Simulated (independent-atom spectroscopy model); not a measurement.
**Microprobe k-ratios of YbIn₅Co**

Material: YbIn₅Co, density 8.664 g/cm³ (from a cell in the Crystallography Open Database). k-ratios are calculated against notional pure-element standards by Monte Carlo with 8000 tracks; absorption is included, secondary fluorescence is not, and H to Be give no line.

Beam 25 keV at normal incidence, take-off angle 52.5°.

| line | mass share (%) | k-ratio | k / mass fraction | escaping fraction | mean depth (nm) |
| --- | --- | --- | --- | --- | --- |
| Yb Lα | 21.5 | 0.194 | 0.90 | 0.90 | 390 |
| In Lα | 71.2 | 0.654 | 0.92 | 0.74 | 460 |
| Co Kα | 7.3 | 0.0735 | 1.01 | 0.88 | 410 |

Run: 1.0 s of CPU time on 1 thread of Intel(R) Xeon(R) Processor @ 2.60GHz (shared host), peak memory 0.87 GiB. The time includes the standards where they had not yet been cached.
